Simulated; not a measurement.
A starting guess for Li2Se:

```yaml
crystal:
  lattice:
    - [0.00000, 3.00250, 3.00250]
    - [3.00250, 0.00000, 3.00250]
    - [3.00250, 3.00250, 0.00000]
  atoms:
    - { symbol: Li, position: [0.25000, 0.25000, 0.25000] }
    - { symbol: Li, position: [0.75000, 0.75000, 0.75000] }
    - { symbol: Se, position: [0.00000, 0.00000, 0.00000] }
```

Question: What pressure does plane-wave PAW PBEsol find here?

Answer: -1.0 GPa.

Question: Cell and atoms are relaxed under the start's symmetry. What changes?

Answer: The volume shrinks by 3.0 % and the energy changes by -2 meV/atom; space group Fm-3m. Structure at the end of this first relaxation, on a coarse k-mesh:
```yaml
crystal:
  lattice:
    - [0.00000, 2.97239, 2.97239]
    - [2.97239, 0.00000, 2.97239]
    - [2.97239, 2.97239, 0.00000]
  atoms:
    - { symbol: Li, position: [0.25000, 0.25000, 0.25000] }
    - { symbol: Li, position: [0.75000, 0.75000, 0.75000] }
    - { symbol: Se, position: [0.00000, 0.00000, 0.00000] }
```

Symmetry was held in the PBEsol relaxation.

Potentials: the later of the program's two PAW sets.
